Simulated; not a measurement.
YSi₂ in space group P6/mmm (No. 191; Y on 1a, Si on 2d) at seven volumes, plane-wave PAW PBEsol, shape and atoms relaxed at each. One row is withheld.

```json
[
 {"V (Å³/atom)": "16.921", "P (GPa)": "10.29"},
 {"V (Å³/atom)": "17.479", "P (GPa)": "6.27"},
 {"V (Å³/atom)": "18.037", "P (GPa)": "2.90"},
 {"V (Å³/atom)": "18.595", "P (GPa)": "0.01"},
 {"V (Å³/atom)": "19.153", "P (GPa)": "?"},
 {"V (Å³/atom)": "19.711", "P (GPa)": "-4.67"},
 {"V (Å³/atom)": "20.269", "P (GPa)": "-6.52"}
]
```

Question: Fit the shown pressures and predict the withheld one.

Answer: Third-order Birch–Murnaghan: P = (3/2)B₀(x^(7/2) − x^(5/2))[1 + (3/4)(B′ − 4)(x − 1)] with x = (V₀/V)^(2/3). Least squares on the six rows gives V₀ = 18.592 Å³/atom, B₀ = 89.98 GPa, B′ = 4.08. At V = 19.153, x = 0.9804 and P = -2.52 GPa. The run itself gave -2.47 GPa.

Its axis ratio c/a = 0.96 departs by over 6 % from that of the usual cell of this phase. The real hexagonal silicide has vacancies on its silicon sites, while this cell is an idealised one with all of them filled, so the two aren't directly comparable. The PBEsol relaxation kept the symmetry of its start. At this level the filled cell comes out slightly unstable to shear in the basal plane (C₆₆ = -2.5 GPa), though so small a shear constant of a metal is sensitive to the k-mesh and smearing. The run is not spin-polarised.

Potentials: the later of the program's two PAW sets.
